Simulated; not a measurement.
**YLuN2: competing structures**

Method: DFT PBE, scalar-relativistic, plane waves, PAW. All cells share a 420 eV cutoff and Γ-centred k meshes spaced at most about 0.3 Å⁻¹ (about 0.25 or finer for metals, 2π included). No spin polarisation.

Formation energies are uncorrected and refer to the elements' standard structures at the same level (N₂ as a molecule).

These are static total energies at zero pressure. The comparison covers the computed candidates alone. Kohn–Sham gaps at this level usually fall short of measured ones.

Invented guesses were relaxed alike, and ends that match in structure were merged. ΔE counts from the first row. Coordination counts N atoms around Lu and Y (those within 1.25 times the shortest such distance or 1.15 times the sum of covalent radii, 1.27 where that leaves under three; a plus sign parts nearer from farther groups; the shortest distance is added where it exceeds 1.18 times the sum of covalent radii). The ends were matched against large subsets of the Crystallography Open Database and the Materials Project, so a missing match doesn't prove that a structure is unreported.

| # | reached from | type and space group | atoms | Å³/atom | coordination | ΔE (meV/atom) | gap on mesh (eV) | in databases |
| --- | --- | --- | --- | --- | --- | --- | --- | --- |
| 1 | random cell | P-6m2 (No. 187) | 4 | 14.3 | Y 6, Lu 6 | 0 | 0.09 | no match |
| 2 | MgCdAg2 type (P4/mmm) | P4/mmm (No. 123) | 4 | 13.0 | Y 8, Lu 8 | 496 | 0.00 | no match |
| 3 | Na2MgSn type (P6_3/mmc) | P6_3/mmc (No. 194) | 8 | 21.4 | Y 2, Lu 6+6 from 3.4 Å | 1632 | 0.00 | no match |
| 4 | random cell | P6/mmm (No. 191) | 4 | 33.5 | Y 2, Lu 2 | 1940 | 0.00 | no match |
| 5 | random cell | P-6m2 (No. 187) | 4 | 37.2 | Y 2, Lu 6+6 from 3.9 Å | 2029 | 0.00 | no match |
| 6 | random cell | P6/mmm (No. 191) | 4 | 22.2 | Y 12 from 4.0 Å, Lu 6 | 2281 | 0.00 | no match |

The lowest: Space group P-6m2 (No. 187), hexagonal, a = 3.312 Å, c = 6.034 Å. Around Y lie 6 N at 2.45 Å and 2 Lu at 3.02 Å; Lu is surrounded by 6 N at 2.42 Å and 2 Y at 3.02 Å; N is surrounded by 3 Lu at 2.42 Å and 3 Y at 2.45 Å. Its energy over the elements is −1.233 eV/atom. It lies below the elements, which doesn't yet make it stable against other compounds or structures. An observed structure of this formula, if there is one, may be missing.

```cif
data_structure
_symmetry_space_group_name_H-M 'P-6m2'
_symmetry_Int_Tables_number 187
_cell_length_a 3.3122
_cell_length_b 3.3122
_cell_length_c 6.0338
_cell_angle_alpha 90.000
_cell_angle_beta 90.000
_cell_angle_gamma 120.000
_cell_volume 57.33
loop_
_atom_site_label
_atom_site_type_symbol
_atom_site_symmetry_multiplicity
_atom_site_Wyckoff_symbol
_atom_site_fract_x
_atom_site_fract_y
_atom_site_fract_z
_atom_site_occupancy
Y1 Y 1 a 0.00000 0.00000 0.00000 1
Lu1 Lu 1 b 0.00000 0.00000 0.50000 1
N1 N 2 h 0.33333 0.66667 0.74538 1
```

The second: Space group P4/mmm (No. 123), tetragonal, a = 2.965 Å, c = 5.935 Å. Y has 8 N at 2.59 Å, 4 Y at 2.96 Å and 2 Lu at 2.97 Å; around Lu lie 8 N at 2.55 Å, 4 Lu at 2.96 Å and 2 Y at 2.97 Å; around N lie 4 Lu at 2.55 Å, 4 Y at 2.59 Å and 6 N at 2.91–3.03 Å. Counting N atoms around Lu and Y, the first has Y 6, Lu 6 and the second has Y 8, Lu 8. Cells relaxed within their symmetry can be saddle points.

```cif
data_structure
_symmetry_space_group_name_H-M 'P4/mmm'
_symmetry_Int_Tables_number 123
_cell_length_a 2.9645
_cell_length_b 2.9645
_cell_length_c 5.9345
_cell_angle_alpha 90.000
_cell_angle_beta 90.000
_cell_angle_gamma 90.000
_cell_volume 52.15
loop_
_atom_site_label
_atom_site_type_symbol
_atom_site_symmetry_multiplicity
_atom_site_Wyckoff_symbol
_atom_site_fract_x
_atom_site_fract_y
_atom_site_fract_z
_atom_site_occupancy
Y1 Y 1 d 0.50000 0.50000 0.50000 1
Lu1 Lu 1 c 0.50000 0.50000 0.00000 1
N1 N 2 g 0.00000 0.00000 0.75491 1
```

Some structure types and database cells were kept out of the candidates from the start, so a known form may be missing.
